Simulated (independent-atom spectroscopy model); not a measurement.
Calculated thin-foil intensities (RBEB ionisation, xraylib yields and rates) for an ideal detector. Only a fixed set of main lines is modelled (Kα, Kβ; from Sc Lℓ, Lη, Lα, Lβ1-4,6,15, Lγ1-3; from Gd Mα and Mβ, which are rough), and Siegbahn partners within 80 eV are merged at their weighted mean. Lines under 0.5 % are left out. Conditions: 120 keV beam, spectrum up to 20 keV.

Q: Every element of the compound shows at least one peak. Which elements are present, and in what ratio?

```
energy (keV)  relative intensity
       0.677               100.0
       1.041                60.4
       2.503                 1.6
       2.838                43.2
       2.990                16.0
       3.062                 3.7
       3.172                 3.5
       3.329                 1.3
       3.553                0.65
```

In this model the signal per atom, relative to the largest, is 0.579 for the peak at 0.677, 0.700 for the peak at 1.041, 1.00 for the peak at 2.838.

A: Na₂PdF₄. Assignments: 0.677 F Kα1,2, 1.041 Na Kα1,2, 2.503 Pd Lℓ, 2.838 Pd Lα1,2, 2.990 Pd Lβ1, 3.062 Pd Lβ3,4, 3.172 Pd Lβ2,15, 3.329 Pd Lγ1, 3.553 Pd Lγ2,3. Intensity over signal per atom gives F 100.0/0.579 ≈ 170, Na 60.4/0.700 ≈ 86, Pd 43.2/1.00 ≈ 43, in the ratio 4 : 2 : 1.
